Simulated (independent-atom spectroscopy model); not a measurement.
**Ion backscattering of V₃Ga**

Material: V₃Ga, density 6.834 g/cm³ (from a DFT-relaxed cell). Calculated for a thin film: kinematic factor at the mean atomic weight, Rutherford cross section in the laboratory frame with L'Ecuyer screening, area = atoms × cross section. Energy loss, isotope splitting and nuclear resonances are left out, resolution is ideal, and atoms about as light as the ion give no peak.

Input settings:

```yaml
task: "rbs"
elements: ["V", "Ga"]
counts: [3, 1]
density: 6.834   # g/cm^3
ion: "He"
ion_energy: 2.3   # MeV
scattering_angle: 120   # deg
```

Conditions: 2.3 MeV ⁴He ions, scattering angle 120°.

```tsv
energy (keV)	assignment	relative intensity	kinematic factor	cross section (b/sr)
1816	V	100.0	0.7896	0.912
1936	Ga	60.7	0.8416	1.66
```

**Question.** How do the shares of the listed intensity compare with the atomic fractions?

**Answer.** V: 62.2 % of the intensity, 75.0 % of the atoms; Ga: 37.8 % of the intensity, 25.0 % of the atoms. The Rutherford cross section grows roughly as Z².
